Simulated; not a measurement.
ZrSiO4 (zircon type, space group I4_1/amd)

```
ZrSiO4
1.0
   -3.33879     3.33879     3.01197
    3.33879    -3.33879     3.01197
    3.33879     3.33879    -3.01197
O Si Zr
8 2 2
Direct
  0.13587   0.31965   0.81621
  0.61413   0.93035   0.68379
  0.24656   0.93035   0.31621
  0.50344   0.31965   0.18379
  0.68035   0.86413   0.18379
  0.06965   0.75344   0.68379
  0.06965   0.38587   0.31621
  0.68035   0.49656   0.81621
  0.50000   0.50000   0.00000
  0.25000   0.75000   0.50000
  0.75000   0.25000   0.50000
  0.00000   0.00000   0.00000
```

The slice is a (-1 -1 2) plane (indices of the conventional cell) through the point (0.500, 0.500, 0.000) (fractional), spanned by u = [111] and v = [1 -1 0] in vectors of this cell: u (5.60 Å) and v (9.44 Å, at 90° to u). It covers one period; positions are fractions (u, v).

Method: PBE (plane waves to 420 eV, PAW, scalar-relativistic). k mesh 6×6×6. These are valence fields of a PAW run, semicore shells included where kept as valence: close to a nucleus they are smooth pseudo fields. The PAW data are the program's earlier set. ZrSiO4 is run without spin polarisation. ZrSiO4 was relaxed with its symmetry unable to fall.

**Question.** Around which element is the density of the highest valence band (whole band, smooth part) largest on this plane?

**Answer.** Zr. Mean over a disc round each atom, of radius 0.45 times the shortest bond: Zr 0.003, Si 0.000 e/Å³.

**Question.** Around which element is the density of the lowest conduction band (whole band as if filled, smooth part) largest on this plane?

**Answer.** Zr. Mean over a disc round each atom, of radius 0.45 times the shortest bond: Zr 0.064, Si 0.002 e/Å³.

**Question.** Sketch the electrostatic potential energy of an electron, from the cell's mean on this plane as a map.

**Answer.** 
```
v \ u  0.00  0.14  0.29  0.43  0.57  0.71  0.86
-----  ----  ----  ----  ----  ----  ----  ----
0.92   <2.0     x     x   7.6   7.6     x     x
0.83    9.1   8.5   4.3  <2.0  <2.0   4.3   8.5
0.75   10.6  10.0  <2.0     x     x  <2.0  10.0
0.67    7.0   8.3   5.0  <2.0  <2.0   5.0   8.3
0.58   <2.0  <2.0   7.9   7.5   7.5   7.9  <2.0
0.50      x  <2.0   7.4  10.6  10.6   7.4  <2.0
0.42   <2.0  <2.0   7.0   9.4   9.4   7.0  <2.0
0.33    7.0   6.5     x  <2.0  <2.0     x   6.5
0.25   10.7  10.4   3.8     x     x   3.8  10.4
0.17    9.1   9.3   6.8  <2.0  <2.0   6.8   9.3
0.08   <2.0  <2.0   8.8   9.2   9.2   8.8  <2.0
0.00      x  <2.0   8.5  10.7  10.7   8.5  <2.0
```

Values: electrostatic potential energy of an electron, from the cell's mean, in eV. Points within 0.7 Å of a nucleus are blanked (x), as the pseudised field means little there. Values under 2 eV are set to 2. The zero, the cell's mean, hangs on the PAW cores.
